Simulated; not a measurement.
# Settings compared: Ca3HgI

Run with:

```bash
dft run input.yaml --threads 1 --pin off --max-ram 2560MiB --backend cpu --events-out ev --progress --plain --runs-dir out
```

Input:

```yaml
crystal:
  lattice:
    - [3.470828, 6.011646, 0.0]
    - [-3.470828, 6.011646, 0.0]
    - [0.0, 0.0, 6.553055]
  atoms:
    - { symbol: I, position: [0.3333, 0.3334, 0.25] }
    - { symbol: I, position: [0.6666, 0.6667, 0.75] }
    - { symbol: Ca, position: [0.33, 0.67, 0.0] }
    - { symbol: Ca, position: [0.33, 0.0, 0.5] }
    - { symbol: Ca, position: [0.0, 0.33, 0.0] }
    - { symbol: Ca, position: [0.67, 0.33, 0.5] }
    - { symbol: Ca, position: [0.67, 0.0, 0.0] }
    - { symbol: Ca, position: [0.0, 0.67, 0.5] }
    - { symbol: Hg, position: [0.0, 0.0, 0.25] }
    - { symbol: Hg, position: [0.0, 0.0, 0.75] }
  symmetry: { tolerance: 0.0003 }
kpoints:
  mp_grid: { grid: [3, 3, 3], shift: [0, 0, 0] }
magnetization:
  spin_polarized: false
scf:
  occupations: { method: fermi_dirac }
hamiltonian:
  pseudopotentials: { kind: paw }
  xc: pbe
basis:
  ecutwfc: 420
output:
  forces: true
  stress: true
  eigenvalues: true
```

Origin of the cell: a known structure type with other elements, at an estimated volume, so it need not be a known compound.

The smearing width isn't typed, so it takes its default of 0.1 eV.

Output of this run (shortened):

```
Warning: the atoms were moved onto the symmetric positions of the space group found under crystal.symmetry.tolerance 3.0e-4 (fractional; no operation is sought that the atoms, as they stand i […]
Pseudopotentials: kind: paw
Pseudopotential: I, paw, valence charge 17, recommended cutoff 420 eV (normal), I.paw
Pseudopotential: Ca, paw, valence charge 10, recommended cutoff 420 eV (normal), Ca.paw
Pseudopotential: Hg, paw, valence charge 20, recommended cutoff 420 eV (normal), Hg.paw
Functional definition: PBE
  exchange = pbe_x(kappa = kappa, mu = beta*pi^2/3)
  correlation = pbe_c(beta = beta)
Crystal: 10 atoms, lattice volume = 273.464 Å³
Basis set: ecut = 420 eV, 5355 PW (Γ), exchange–correlation on 96×96×90 points (8 copies of the dense FFT grid, shifted against one another)
Bands: 81, of which v1, the nominal top of the filled ones, is band 67 counted from 1 (66 counted from 0)
Symmetry: 12 space group operations
[… 8 lines left out …]
Initial density: superposition of atomic densities (neutral atoms: chi_scale 0, normalization atom), corrected by the library's trained network
Functional: x = pbe(κ = 0.804, μ = 0.219515), c = pbe(β = 0.066725)
SCF iter   1: F=—  HF=-53555.233296 eV  Δρ=3.91e-3  dr2=2.00e-1
SCF iter   2: F=—  HF=-53555.211124 eV  Δρ=2.17e-3  dr2=6.88e-2
SCF iter   3: F=—  HF=-53555.199697 eV  Δρ=4.32e-4  dr2=1.17e-3
SCF iter   4: F=—  HF=-53555.199683 eV  Δρ=1.99e-4  dr2=1.50e-4
SCF iter   5: F=—  HF=-53555.199706 eV  Δρ=5.71e-5  dr2=1.28e-5
SCF iter   6: F=—  HF=-53555.199575 eV  Δρ=1.12e-5  dr2=8.08e-7
SCF iter   7: F=—  HF=-53555.199575 eV  Δρ=4.34e-6  dr2=1.31e-7
SCF iter   8: F=-53555.199575 eV  HF=-53555.199575 eV  Δρ=1.32e-6  dr2=1.08e-8
SCF 1 converged in 8 iterations: F = -53555.199575 eV  dr2 = 1.08e-8
SCF converged after 8 iterations
Free energy (F): -53555.199575 eV
Harris-Foulkes:  -53555.199575 eV  (|F-HF|=7.61e-9)
Internal energy: -53554.949699 eV  (E = F + TS)
E sigma→0 (E₀):  -53555.074637 eV
Entropy (-TS):   -0.249876 eV (-24.988 meV/atom)
Fermi energy:    10.540719 eV
--- Per-component energies (eV) ---
  E_band       = -2401.025896
  E_kinetic    = 3293.401869
  E_local      = -15665.579324  (includes V_loc(G=0)·N_el)
  E_nonlocal   = 342.337887
  E_hartree    = 6782.038438
  E_xc         = -1536.186710
  E_vxc        = -1830.602800  (∫ρ·V_xc dr)
  E_paw        = -34671.899923  (= ΣΔE_a)
  E_vpaw       = -2104.665547  (= ΣTr[D̂ρ^β])
  E_aug_tail   = 0.001781  (compensation charges beyond the density's cutoff)
  E_ewald      = -12099.063718
  E_smearing   = -0.249876  (= −TS)
  Σ components = -53555.199575   (vs F -53555.199575, Δ=0.00e0)
--- Forces (eV/Å), atoms counted from 1 ---
  atom   1  I     -0.000000    -0.000000    -0.000000
  atom   2  I     -0.000000     0.000000    -0.000000
  atom   3  Ca     0.659103     0.000000     0.000000
[… 2 lines left out …]
  atom   6  Ca    -0.659103     0.000000     0.000000
  atom   7  Ca    -0.329552    -0.570800    -0.000000
  atom   8  Ca     0.329552    -0.570800    -0.000000
  atom   9  Hg    -0.000000     0.000000    -0.000000
  atom  10  Hg     0.000000    -0.000000    -0.000000
  max |Σ_I F_I| component: 2.26e-16 eV/Å
--- Stress (GPa, compression-positive) ---
       14.858974      -0.000000       0.000000
       -0.000000      14.858974       0.000000
        0.000000       0.000000      16.191963
  P = ⅓ Tr σ = 15.3033 GPa (153.033 kbar)
```

The same input was run again with these changes:

1. `scf.occupations.method` fermi_dirac → tetrahedron; `scf.algorithm` default → direct_min
2. `scf.algorithm` default → direct_min; `scf.initial_density.chi_scale` default → 0.3; `scf.occupations.width` default → 0.1
3. `hamiltonian.xc` pbe → r2scan; `scf.occupations.width` default → 0.15
4. `hamiltonian.pseudopotentials` { kind: paw } → { kind: nc }; `hamiltonian.xc` pbe → r2scan; `magnetization` { spin_polarized: false } → { spin_polarized: true } (starts: ferro); typed moments: I1 3, I2 1, Ca3 1, Ca4 1, Ca5 1, Ca6 2, Ca7 1, Ca8 1, Hg9 3, Hg10 3

```csv
run,end,SCF iterations,P (GPa),max force component (eV/Å),moment (μB),ΔE(σ→0) (meV/atom)
base,converged,8,15.30,0.659,–,0
1,input refused,0,–,–,–,–
2,converged,10,15.30,0.659,–,0.00
3,converged,9,15.25,0.587,–,–
4,converged,24,16.20,0.560,0.00,–
```

Energies are compared only where functional, datasets, charge and starting cell are the same.

Caveats of the base run: no spin-orbit coupling, though heavy elements are present; the k mesh is coarse if the cell is a metal.

Run 3: the cutoff lies below the datasets' advice.
Run 4: a starting moment was lost; the cutoff lies below the datasets' advice.

The base run took 12 s of wall time on 1 CPU thread(s) of a shared host, from the program's own first density.
